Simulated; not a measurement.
RaMg3 in the BiF3-type structure

The computed numbers are results of PBEsol, scalar-relativistic (no spin polarisation) in a plane-wave PAW code at 600 eV, 8×8×8 k-mesh, Gaussian smearing of 0.05 eV. The datasets are the program's generated set soft_2.

```xyz
4
Lattice="0.0000 3.9661 3.9661 3.9661 0.0000 3.9661 3.9661 3.9661 0.0000" Properties=species:S:1:pos:R:3 pbc="T T T"
Ra    0.0000    0.0000    0.0000
Mg    3.9661    3.9661    3.9661
Mg    1.9830    1.9830    1.9830
Mg    5.9491    5.9491    5.9491
```

This is a trial structure made by placing the elements on a prototype's sites, so it needn't be the stable form.

Cell and atoms are those of this level's equilibrium.

Path: Γ–X–U | K–Γ–L–W–X, with Γ = (0.000, 0.000, 0.000), X = (0.500, 0.000, 0.500), U = (0.625, 0.250, 0.625), K = (0.375, 0.375, 0.750), L = (0.500, 0.500, 0.500), W = (0.500, 0.250, 0.750) in reciprocal vectors of the calculation's cell.

**Question.** Is it a metal or an insulator, and if it has a gap, where are the band edges on this path?

**Answer.** A metal: bands cross the Fermi level.

Bands as a text map, energy in eV from the Fermi level (dashes), each leg drawn with the same width:
```
  3.71 | *  *         ***   *    * **      ***   **     
  3.43 |     *    ****   *    * *  * *    ***      **   
  3.14 |*   * ****       ***   *  *      ** **       ***
  2.86 |     *************  **     ** *  *    **********
  2.57 |  **      **  **         *     ** ****      *   
  2.29 | ****       **    *****   *  *  **    **** *    
  2.00 | **         * **   *  * *     *****       *     
  1.71 |**   *     *    *   * ****   ****        * *    
  1.43 |          *        * ** *         *******   *   
  1.14 | *    * **       ** ***  ****    *    * *    ** 
  0.86 |**     *          *  * **  *    * * **   *     *
  0.57 |                    *       ****   *      **    
  0.29 |  *    **        * *                        ****
  0.00 |----***-**************-----------------------**-
 -0.29 |****      *******    **************             
 -0.57 | * *                *    *      *  **       *   
 -0.86 |  *                  *           *         *    
 -1.14 |   **              **     *       *  *   **     
 -1.43 |    *                      *       *  ***       
 -1.71 |     *            **                *           
 -2.00 |      ************          *        ***********
 -2.29 |             ***             *       **         
 -2.57 |                *                   ******      
 -2.86 |           ******             *******     **    
 -3.14 |       ****      *                *         ****
 -3.43 |      *                       ****              
 -3.71 |     *            *                             
 -4.00 |                             *                  
        Γ      X      UK       Γ       L       W       X
```

For elements this heavy, spin–orbit coupling would shift levels and gaps; it isn't included here.

The PBEsol single point behind this (4 atoms in its input) needed 15 s of wall time on 4 threads (processor not recorded). The program was a development build.
